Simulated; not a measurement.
In DFT-PBEsol with PAW potentials, Li in the dhcp (α-La type) structure (P6_3/mmc) relaxes to a = 3.052 Å, c = 10.013 Å. Li on 2a has 12 nearest neighbours from 3.05 Å (cuboctahedral); Li on 2c has 12 nearest neighbours from 3.05 Å (anticuboctahedral).

Electronic character: metallic (no gap).

The first step of the workflow began from a Materials Project structure, measured or hypothetical; the Crystallography Open Database files this formula in space group No. 194, but the cells were not matched. It is not the phase usual at ambient conditions (space group No. 229). Symmetry was held in the PBEsol relaxation; whether a distortion lowers the energy is not shown. Axis ratios of metals converge slowly with the k-mesh, so a and c are less sure than the volume.

Potentials: the later of the program's two PAW sets.
